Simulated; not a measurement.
The relaxed structure here is a generated cell of Ti3Al: the first start was made by a random draw of sites in a space group, and the end was not matched to a known phase here, so it may be hypothetical. Known forms of Ti3Al include space group No. 194.

A relaxed structure of Ti₃Al. Space group P6₃/mcm (No. 193). All values below come from r2SCAN (plane waves to 500 eV, PAW, scalar-relativistic).

```cif
data_Al2Ti6
_chemical_formula_sum 'Al2 Ti6'
_space_group_name_H-M_alt 'P63/mcm'
_space_group_IT_number 193
_space_group_name_Hall '-P 6c 2'
_cell_length_a 5.25478
_cell_length_b 5.25478
_cell_length_c 5.50488
_cell_angle_alpha 90.000
_cell_angle_beta 90.000
_cell_angle_gamma 120.000
loop_
_atom_site_label
_atom_site_type_symbol
_atom_site_symmetry_multiplicity
_atom_site_Wyckoff_symbol
_atom_site_fract_x
_atom_site_fract_y
_atom_site_fract_z
_atom_site_occupancy
Al1 Al 2 b 0.00000 0.00000 0.00000 1
Ti1 Ti 6 g 0.46852 0.46852 0.25000 1
```

```yaml
volume_per_atom: 16.46 Å³
band_gap: no gap (metallic)
Density of states at the Fermi level: about 1.1 states/eV/atom (0.05 eV Fermi–Dirac broadening, 10×10×9 k-mesh)
shortest_distances: Ti–Ti 2.64 Å; Al–Al 2.75 Å; Al–Ti 2.82 Å
k-mesh: 10×10×9
```

Band energies at high-symmetry points (eV from the Fermi level; labels of this space group; no spin-orbit coupling), from −5 eV up to 0.8 eV:

```
point                                                                                                        energies
-----  --------------------------------------------------------------------------------------------------------------
Γ                     -4.19 -3.66 -3.21 -2.79 -2.35 -2.35 -1.81 -1.76 -1.76 -1.62 -1.62 -1.33 -0.12 -0.12 -0.10 -0.10
M                         -3.93 -3.11 -2.95 -2.25 -1.97 -1.89 -1.59 -1.54 -1.28 -0.79 -0.63 -0.27 0.11 0.22 0.30 0.72
K      -4.60 -4.60 -4.00 -2.82 -2.06 -2.06 -1.32 -1.32 -0.77 -0.77 -0.73 -0.73 -0.23 -0.20 -0.18 -0.18 0.26 0.26 0.50
A                                 -2.78 -2.78 -1.99 -1.99 -1.99 -1.99 -1.61 -1.61 -1.00 -1.00 -0.93 -0.93 -0.93 -0.93
L                         -3.95 -3.95 -2.44 -2.44 -1.75 -1.75 -1.23 -1.23 -0.58 -0.58 -0.48 -0.48 0.46 0.46 0.46 0.46
H                       -3.48 -3.48 -3.48 -3.48 -1.20 -1.20 -1.20 -1.20 -0.37 -0.37 -0.06 -0.06 -0.06 -0.06 0.07 0.07
```

The run was made without spin polarisation, so magnetic states were not tested.

The run could not lose the symmetry of its start: the end is stationary, and may be a saddle point rather than a minimum.
